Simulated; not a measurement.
Input and command of a calculation (plane waves; scalar-relativistic PAW potentials unless the input names others):

```yaml
crystal:
  lattice:
    - [0.0, 0.0, -6.377844069]
    - [7.9798014424, -1.0542167153, 0.0]
    - [-3.0769222647, -7.4378191239, 0.0]
  atoms:
    - { symbol: Mg, position: [0.75, 0.8754106096, 0.1245893904] }
    - { symbol: Ba, position: [0.75, 0.3753447475, 0.1246552525] }
    - { symbol: Ba, position: [0.75, 0.8753447475, 0.6246552525] }
    - { symbol: Mg, position: [0.75, 0.3754106096, 0.6245893904] }
    - { symbol: Ba, position: [0.25, 0.1247020453, 0.3752979547] }
    - { symbol: Ba, position: [0.25, 0.6245425976, 0.3754574024] }
    - { symbol: Ba, position: [0.25, 0.1245425976, 0.8754574024] }
    - { symbol: Ba, position: [0.25, 0.6247020453, 0.8752979547] }
basis:
  ecutwfc: 420
kpoints:
  mp_grid: { grid: [6, 6, 6] }
hamiltonian:
  xc: pbe
scf:
  occupations: { method: gaussian, width: 0.1 }
  max_iter: 100
output:
  forces: true
  eigenvalues: true
  stress: true
total_charge: 10
```

```bash
dft run input.yaml --threads 1 --pin off --max-ram 2560MiB --backend cpu --events-out ev --progress --plain --runs-dir out
```

Abridged log:
```
Basis set: ecut = 420 eV, 7821 PW (Γ), exchange–correlation on 90×108×108 points (8 copies of the dense FFT grid, shifted against one another)
Bands: 43, of which v1, the nominal top of the filled ones, is band 35 counted from 1 (34 counted from 0)
Symmetry: 8 space group operations
k-points: 52 of 216 (time reversal used)
SCF iter   1: F=—  HF=-39636.394217 eV  |F-HF|=—  |Δ(HF+E_count)|=         —  Δρ=1.30e-1  dr2=7.00e1  ethr=1.77e-3  ⟨swp⟩=14.1  Hψ=13711  notcnv=0
SCF iter   2: F=—  HF=-39613.145908 eV  |F-HF|=—  |Δ(HF+E_count)|=    2.32e1  Δρ=6.43e-2  dr2=2.36e1  ethr=1.77e-3  ⟨swp⟩=4.7  Hψ=7168  notcnv=0  defer=77
SCF iter   3: F=—  HF=-39606.787450 eV  |F-HF|=—  |Δ(HF+E_count)|=    6.36e0  Δρ=1.17e-2  dr2=1.15e0  ethr=1.77e-3  ⟨swp⟩=4.8  Hψ=5583  notcnv=0  defer=81
SCF iter   4: F=—  HF=-39606.694278 eV  |F-HF|=—  |Δ(HF+E_count)|=   9.32e-2  Δρ=4.12e-3  dr2=7.61e-2  ethr=1.64e-3  ⟨swp⟩=4.0  Hψ=4879  notcnv=0  defer=84
SCF iter   5: F=—  HF=-39606.752775 eV  |F-HF|=—  |Δ(HF+E_count)|=   5.85e-2  Δρ=8.24e-4  dr2=5.66e-3  ethr=1.09e-4  ⟨swp⟩=3.5  Hψ=4365  notcnv=0  defer=84
SCF iter   6: F=—  HF=-39606.757293 eV  |F-HF|=—  |Δ(HF+E_count)|=   4.52e-3  Δρ=2.95e-4  dr2=1.30e-3  ethr=8.09e-6  ⟨swp⟩=2.2  Hψ=3919  notcnv=0  defer=84
SCF iter   7: F=—  HF=-39606.757299 eV  |F-HF|=—  |Δ(HF+E_count)|=   6.07e-6  Δρ=1.22e-4  dr2=1.61e-4  ethr=1.85e-6  ⟨swp⟩=2.2  Hψ=2629  notcnv=0  defer=84
SCF iter   8: F=—  HF=-39606.757386 eV  |F-HF|=—  |Δ(HF+E_count)|=   8.67e-5  Δρ=3.73e-5  dr2=1.33e-5  ethr=2.29e-7  ⟨swp⟩=2.1  Hψ=3761  notcnv=0  defer=84
SCF iter   9: F=—  HF=-39606.757499 eV  |F-HF|=—  |Δ(HF+E_count)|=   1.14e-4  Δρ=1.24e-5  dr2=2.50e-6  ethr=1.90e-8  ⟨swp⟩=2.5  Hψ=4119  notcnv=0  defer=84
SCF iter  10: F=—  HF=-39606.757500 eV  |F-HF|=—  |Δ(HF+E_count)|=   8.18e-7  Δρ=3.62e-6  dr2=1.56e-7  ethr=3.57e-9  ⟨swp⟩=2.2  Hψ=3232  notcnv=0  defer=84
SCF iter  11: F=-39606.757500 eV  HF=-39606.757500 eV  |F-HF|=1.27e-8  |Δ(HF+E_count)|=   8.82e-8  Δρ=1.52e-6  dr2=2.88e-8  ethr=1.43e-10  ⟨swp⟩=18.9  Hψ=14719  notcnv=0
SCF 1 converged in 11 iterations: F = -39606.757500 eV  dr2 = 2.88e-8
SCF converged after 11 iterations
Free energy (F): -39606.757500 eV
Harris-Foulkes:  -39606.757500 eV  (|F-HF|=1.27e-8)
Internal energy: -39606.732448 eV  (E = F + TS)
E sigma→0 (E₀):  -39606.744974 eV
Entropy (-TS):   -0.025053 eV (-3.132 meV/atom)
Fermi energy:    6.219035 eV
--- Forces (eV/Å), atoms counted from 1 ---
  atom   1  Mg    -0.00058471    -0.00033758     0.00000000
  atom   2  Ba    -0.00169436    -0.00097824     0.00000000
  atom   3  Ba    -0.00169436    -0.00097824     0.00000000
  atom   4  Mg    -0.00058471    -0.00033758     0.00000000
  atom   5  Ba     0.00256724     0.00148219     0.00000000
  atom   6  Ba    -0.00028772    -0.00016612     0.00000000
  atom   7  Ba    -0.00028772    -0.00016612     0.00000000
  atom   8  Ba     0.00256724     0.00148219     0.00000000
--- Stress (GPa, compression-positive) ---
       15.335716      -0.393030       0.000000
       -0.393030      15.789548       0.000000
        0.000000       0.000000      15.127811
  P = ⅓ Tr σ = 15.4177 GPa (154.177 kbar)
```

**Question.** What is wrong with this input?

**Answer.** The fault is a net charge on a solid that should be neutral, 10 electrons a cell too few, offset by a uniform background, so that energy and pressure hang on that convention (total_charge: not typed → 10, the first being the value of the sound run). Setting it back cures it. The run converged all the same, with a total energy on another zero, pressure 15.42 GPa (with the neutralising background of the charged cell), largest force 0.003 eV/Å, no gap on the mesh, so convergence alone doesn't show that an input is right. A reference run on usual settings, whose relaxation ended at this geometry, converged, and the end of its own relaxation has pressure 0.03 GPa, largest force 0.002 eV/Å, no gap on the mesh.

The run took 57 s on 1 thread of Intel(R) Xeon(R) 6975P-C (Granite Rapids), on a shared host, peak memory 0.93 GiB.